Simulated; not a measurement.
ZnCu₂SnS₄:
```yaml
crystal:
  lattice:
    - [-2.65870, 2.65870, 5.32129]
    - [2.65870, -2.65870, 5.32129]
    - [2.65870, 2.65870, -5.32129]
  atoms:
    - { symbol: Cu, position: [0.00000, 0.00000, 0.00000] }
    - { symbol: Cu, position: [0.75000, 0.25000, 0.50000] }
    - { symbol: Zn, position: [0.25000, 0.75000, 0.50000] }
    - { symbol: Sn, position: [0.50000, 0.50000, 0.00000] }
    - { symbol: S, position: [0.36983, 0.89999, 0.00918] }
    - { symbol: S, position: [0.10001, 0.10919, 0.46984] }
    - { symbol: S, position: [0.89081, 0.36065, 0.99082] }
    - { symbol: S, position: [0.63935, 0.63017, 0.53016] }
```

Relaxed with LDA. Special points in fractions of this cell's reciprocal vectors: Γ (0.000, 0.000, 0.000); X (0.000, 0.000, 0.500); P (0.250, 0.250, 0.250); N (0.000, 0.500, 0.000); M (0.500, 0.500, -0.500); S (0.312, 0.688, -0.312); S0 (-0.312, 0.312, 0.312); R (-0.125, 0.125, 0.500); G (0.500, 0.500, -0.125).

Q: List the band energies nearest the valence-band maximum at these points for DFT-LDA with PAW potentials.

A: In eV from the valence-band maximum; about four levels below and three above (degenerate sets whole), none deeper than 8.9 eV; points with the same levels are listed once.

| k | below | above |
|---|---|---|
| Γ | -1.80 -0.04 -0.04 0.00 | 0.14 1.73 2.66 |
| X | -0.97 -0.87 -0.65 -0.49 | 0.50 2.25 3.01 |
| P | -0.94 -0.93 -0.72 -0.71 | 0.76 2.82 2.95 |
| N | -1.41 -1.39 -1.27 -0.63 | 1.59 2.96 3.23 |
| M | -1.37 -1.37 -1.07 -1.07 | 1.15 1.77 1.77 |
| S | -1.62 -1.31 -0.83 -0.72 | 1.45 2.21 3.03 |
| R | -1.01 -0.94 -0.84 -0.71 | 0.76 2.48 3.46 |

Space group I-4. The cell was relaxed with LDA under the symmetry of its start. No spin polarisation was allowed. Spin–orbit coupling is left out wherever it is not named.

Potentials: the later of the program's two PAW sets.
